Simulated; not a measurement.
This cell of NiGe (MnP type, space group Pnma) is off equilibrium:

```yaml
crystal:
  lattice:
    - [5.68167, 0.00000, 0.00000]
    - [0.00000, 3.64960, 0.00000]
    - [0.00000, 0.00000, 6.14324]
  atoms:
    - { symbol: Ni, position: [0.49675, 0.25000, 0.69833] }
    - { symbol: Ni, position: [0.99675, 0.25000, 0.80167] }
    - { symbol: Ni, position: [0.50325, 0.75000, 0.30167] }
    - { symbol: Ni, position: [0.00325, 0.75000, 0.19833] }
    - { symbol: Ge, position: [0.70005, 0.25000, 0.08735] }
    - { symbol: Ge, position: [0.20005, 0.25000, 0.41265] }
    - { symbol: Ge, position: [0.29995, 0.75000, 0.91265] }
    - { symbol: Ge, position: [0.79995, 0.75000, 0.58735] }
```

Level of theory: PBE (plane waves to 420 eV, PAW, scalar-relativistic). k mesh 9×13×8 (Γ-centred), Fermi-Dirac smearing 0.05 eV. The energy includes the smearing's −TS. Stress and pressure are positive under compression. NiGe is run without spin polarisation. NiGe was relaxed with its symmetry unable to fall. Relaxed NiGe has the space group of a phase filed in the COD or a table of measured cells, and wasn't matched to it further.

**Question.** What is the stress tensor (GPa)?

**Answer.** 
```
  -14.9      0.0      0.0
    0.0    -13.9      0.0
    0.0      0.0    -12.8
```
The pressure, a third of the trace, is -13.8 GPa.

**Question.** It is the relaxed cell scaled evenly to V/V₀ = 1.160, atoms relaxed where free. What is its energy relative to the relaxed cell?

**Answer.** 110 meV/atom.

(A scan under strain: stresses follow from slopes of the energy per volume, elastic moduli from its curvatures.)
